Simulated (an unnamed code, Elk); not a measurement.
**Core holes on Hf in HfAu₂**

```yaml
crystal:
  lattice:
    - [-1.77286, 1.77286, 4.35630]
    - [1.77286, -1.77286, 4.35630]
    - [3.54571, 3.54571, -8.71260]
  atoms:
    - { symbol: Hf, position: [0.00000, 0.00000, 0.00000] }
    - { symbol: Hf, position: [0.00000, 0.00000, 0.50000] }
    - { symbol: Au, position: [0.66735, 0.66735, 0.00000] }
    - { symbol: Au, position: [0.66735, 0.66735, 0.50000] }
    - { symbol: Au, position: [0.33265, 0.33265, 0.00000] }
    - { symbol: Au, position: [0.33265, 0.33265, 0.50000] }
```

The cell is Materials Project entry mp-1018153, used as a structure alone.

Computed with Elk 11.2.3 (with local patches); functional PBEsol, scalar-relativistic. Settings: a Γ-centred 8×8×8 k mesh, Fermi–Dirac smearing of 0.082 eV, R·Kmax = 7, lmax = 8, sphere radii Hf 2.59, Au 2.59 bohr, no spin polarisation. Methods: all-electron APW+lo with Dirac cores.

Spin–orbit coupling is left out of the bands (the Dirac cores keep it), which matters for the heavy atoms. Elk's basis wasn't converged run by run.

Part or all of an electron is taken from a core state of atom 1 (Hf) and put into the lowest empty bands, so the cell stays neutral. The hole repeats at 5.0 Å and is shared by both spins, which makes its energy higher than that of a spin-polarised hole, most of all for deep s shells.

| hole | ground-state level below the Fermi level (eV) | ΔE per electron (eV) | level below the new Fermi level (eV) | valence charge drawn into the sphere (e) |
| --- | --- | --- | --- | --- |
| 0.50 in 4d5/2 | 197.99 | 200.50 | 203.05 | 0.472 |
| 0.75 in 4d5/2 | 197.99 | 201.75 | 205.54 | ? |
| 1.00 in 4d5/2 | 197.99 | 203.00 | 208.01 | 0.986 |

Question: Give the missing entry: row "0.75 in 4d5/2", column "valence charge drawn into the sphere (e)".

Answer: 0.725.

Question: Which two entries should agree by Slater's transition-state argument, and do they?

Answer: The level at half a hole and the energy of the whole hole: 203.05 against 203.00 eV, a difference of 0.05 eV. The whole hole costs 5.0 eV more than the depth of the ground-state level.

Question: What does the unnamed code give on PAW files with a hole dataset, in the same cell and mesh (cutoff 420 eV, files made under PBE, valence without spin)?

Answer: 4d 206.87 eV. For p, d and f shells these are weighted means of the spin–orbit lines, which lie above the line of higher j. 

The f density of states in the atom's sphere (states/eV, from each run's Fermi level), which dipole absorption from the hole's shell reaches:

```json
{"E (eV)": "-1.0", "ground state": "0.002", "whole hole": "0.002"}
{"E (eV)": "-0.5", "ground state": "0.001", "whole hole": "0.001"}
{"E (eV)": "0.0", "ground state": "0.003", "whole hole": "0.004"}
{"E (eV)": "0.5", "ground state": "0.009", "whole hole": "0.007"}
{"E (eV)": "1.0", "ground state": "0.008", "whole hole": "0.006"}
{"E (eV)": "1.5", "ground state": "0.008", "whole hole": "0.007"}
{"E (eV)": "2.0", "ground state": "0.008", "whole hole": "0.009"}
{"E (eV)": "2.5", "ground state": "0.008", "whole hole": "0.011"}
{"E (eV)": "3.0", "ground state": "0.011", "whole hole": "0.010"}
{"E (eV)": "3.5", "ground state": "0.008", "whole hole": "0.007"}
{"E (eV)": "4.0", "ground state": "0.006", "whole hole": "0.006"}
{"E (eV)": "4.5", "ground state": "0.006", "whole hole": "0.006"}
{"E (eV)": "5.0", "ground state": "0.008", "whole hole": "0.008"}
{"E (eV)": "5.5", "ground state": "0.011", "whole hole": "0.012"}
{"E (eV)": "6.0", "ground state": "0.016", "whole hole": "0.015"}
{"E (eV)": "6.5", "ground state": "0.020", "whole hole": "0.019"}
{"E (eV)": "7.0", "ground state": "0.019", "whole hole": "0.019"}
{"E (eV)": "7.5", "ground state": "0.021", "whole hole": "0.020"}
{"E (eV)": "8.0", "ground state": "0.022", "whole hole": "0.021"}
{"E (eV)": "8.5", "ground state": "0.024", "whole hole": "0.024"}
{"E (eV)": "9.0", "ground state": "0.030", "whole hole": "0.031"}
{"E (eV)": "9.5", "ground state": "0.039", "whole hole": "0.038"}
```

Wall times with 6 atoms in the input: unnamed code, 58 s, on 2 threads of Intel Xeon Platinum 8259CL (Skylake/Cascade Lake). The hosts were shared, so the times are rough. The unnamed code was a development build.
